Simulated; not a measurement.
**Fields on a plane of Ge2Sb2Te5 (space group Cm)**

```yaml
crystal:
  lattice:
    - [6.68131, -2.99940, 0.00000]
    - [6.68131, 2.99940, 0.00000]
    - [-6.62440, 0.00000, 6.71448]
  atoms:
    - { symbol: Ge, position: [0.48533, 0.48533, 0.98265] }
    - { symbol: Ge, position: [0.08643, 0.08643, 0.36532] }
    - { symbol: Sb, position: [0.68771, 0.68771, 0.80194] }
    - { symbol: Sb, position: [0.31623, 0.31623, 0.21152] }
    - { symbol: Te, position: [0.80901, 0.80901, 0.21881] }
    - { symbol: Te, position: [0.39759, 0.39759, 0.60950] }
    - { symbol: Te, position: [0.00227, 0.00227, 0.00314] }
    - { symbol: Te, position: [0.60960, 0.60960, 0.40443] }
    - { symbol: Te, position: [0.20604, 0.20604, 0.80289] }
```

The slice is a (100) plane (indices of the conventional cell) through the point (0.398, 0.398, 0.610) (fractional), spanned by u = [1 -1 0] and v = [001] in vectors of this cell: u (6.00 Å) and v (9.43 Å, at 90° to u). It covers one period; positions are fractions (u, v).

Atoms on it: Te at (0.00, 0.00). Other atoms lie within 1 Å of the plane.

Computed with PBEsol (plane waves to 420 eV, PAW, scalar-relativistic). k mesh 9×9×7. Inside the PAW spheres the values are not all-electron values, and peaks at nuclei hang on which shells count as valence. At this level the bands of Ge2Sb2Te5 touch or barely overlap. Ge2Sb2Te5 was relaxed with its symmetry unable to fall. Spin-orbit coupling is left out, though Sb and Te are heavy. This structure of Ge2Sb2Te5 comes from the Materials Project and wasn't matched to a measured cell, so whether it has been observed is unchecked.

```
|xxxx==##@@@@**..          ..**@@@@##==xx|
|::--**##@@%%==              ==%%@@##**--|
|++****%%%%++..              ..++%%%%****|
|**####**==::    ..::--::..    ::==**####|
|++++==--..    ..==**##**==..    ..--==++|
|====--::......==##%%@@%%##==......::--==|
|======--::..--##%%%%%%%%%%##--..::--====|
|========--::++######**######++::--======|
|==========--++##**********##++--========|
|--========--++##****++****##++--========|
|--========--++**************++--========|
|========--::==**##########**==::--======|
|======--::..::==**######**==::..::--====|
|====--::..  ..::==++**++==::..  ..::--==|
|::::....      ..::::::::::..      ....::|
|....              ......              ..|
|....            ..........            ..|
|::::....      ..::::::::::..      ....::|
|====--..    ..::==++++++==::..    ..--==|
|++++==::....::==**######**==::....::==++|
|++++==--::::--**##########**--::::--==++|
|========::::++####******####++::::======|
|========::::++######**######++::::======|
|======--::::++##############++::::--====|
|======--....--##%%%%%%%%%%##--....--====|
|++====::....::==##%%%%%%##==::....::====|
|****++--::    ::==******==::    ::--++**|
|########==..    ..::--::..    ..==######|
|++**##%%%%++..              ..++%%%%##**|
|::--**##@@%%--              --%%@@##**--|
|xxxx==##@@@@**..          ..**@@@@##==xx|
|xxxx::**@@@@##::          ::##@@@@**::xx|
```
Scale: ten equal steps from 0.01 (start of ' ') to 0.80 (end of '@'), in the order ' .:-=+*#%@'. Values: electron localisation function (ELF). The map has 20 points along u (two characters each, u = 0 at the left) and 32 along v (v = 0 in the bottom row). Points within 0.5 Å of a nucleus are blanked (x), as the pseudised field means little there.

| v \ u | 0.00 | 0.15 | 0.30 | 0.45 | 0.60 | 0.75 | 0.90 |
|---|---|---|---|---|---|---|---|
| 0.88 | -0.4 | -0.8 | -1.4 | -1.4 | -1.4 | -1.2 | -0.6 |
| 0.75 | -0.3 | -0.7 | -0.9 | -0.3 | -0.4 | -1.0 | -0.5 |
| 0.62 | -0.2 | -0.7 | -0.9 | -0.3 | -0.5 | -1.0 | -0.4 |
| 0.50 | -1.1 | -1.3 | -1.5 | -1.1 | -1.2 | -1.5 | -1.2 |
| 0.38 | -0.6 | -0.9 | -1.0 | -0.6 | -0.7 | -1.2 | -0.8 |
| 0.25 | -0.3 | -0.8 | -0.9 | -0.4 | -0.5 | -1.0 | -0.6 |
| 0.12 | -0.4 | -0.8 | -1.4 | -1.4 | -1.4 | -1.2 | -0.6 |
| 0.00 | 1.2 | -0.1 | -1.2 | -2.0 | -1.9 | -0.8 | 0.6 |

Values: log₁₀ of the valence density in e/Å³. The scale is logarithmic, as a density can span decades between atoms and voids.
